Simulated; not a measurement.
The relaxed structure here is a generated cell of TiSi2: the first start was made by placing the elements on the sites of a structure type, and the end was not matched to a known phase here, so it may be hypothetical. Known forms of TiSi2 include space group No. 63, 70.

A relaxed structure of TiSi2. Space group P6₃/mmc (No. 194), AFLOW prototype AB2_hP12_194_f_ah (C14, as in MgZn2). Computed with r2SCAN (plane waves to 500 eV, PAW, scalar-relativistic).

Space group P6₃/mmc (No. 194); a = b = 4.886 Å, c = 7.825 Å, α = β = 90.00°, γ = 120.00°

```csv
atom,site,symmetry,x,y,z
Ti,4f,3m.,0.3333,0.6667,0.0600
Si,2a,-3m.,0.0000,0.0000,0.0000
Si,6h,mm2,0.3452,0.1726,0.2500
```

```json
{
  "volume_per_atom": "13.48 Å³",
  "band_gap": "zero (metallic)",
  "Density of states at the Fermi level": "about 0.57 states/eV/atom (0.05 eV Fermi–Dirac broadening, 9×9×5 k-mesh)",
  "shortest_distances": "Si–Si 2.36 Å; Si–Ti 2.78 Å; Ti–Ti 2.97 Å",
  "k-mesh": "9×9×5"
}
```

Band energies at high-symmetry points (eV from the Fermi level; labels of this space group; no spin-orbit coupling), from −5 eV up to 1.5 eV:

```tsv
point	energies
Γ	-3.96 -2.18 -2.18 -1.97 -1.85 -0.46 -0.36 0.34 0.34 0.88 0.88 1.33 1.33 1.44
M	-4.93 -4.27 -3.52 -2.87 -2.73 -1.78 -1.62 -1.53 -1.37 -1.11 -1.06 -0.77 -0.76 -0.29 0.34 0.49 1.00 1.37 1.43 1.48
K	-4.47 -4.47 -4.41 -4.10 -3.28 -3.28 -3.08 -1.92 -1.92 -0.97 -0.97 -0.80 -0.51 -0.51 -0.20 0.64 0.95 0.95 1.50
A	-3.42 -3.42 -3.42 -3.42 -2.81 -2.81 -0.09 -0.09 0.47 0.47 0.47 0.47 0.47 0.47
L	-3.98 -3.98 -2.66 -2.66 -1.96 -1.96 -1.04 -1.04 -0.92 -0.92 -0.37 -0.37 0.13 0.13 0.63 0.63 1.40 1.40
H	-3.99 -3.99 -3.70 -3.70 -2.59 -2.59 -0.78 -0.78 -0.41 -0.41 -0.39 -0.39 -0.14 -0.14 1.03 1.03
```

No spin polarisation in the result.

The run could not lose the symmetry of its start: the end is stationary, and may be a saddle point rather than a minimum.
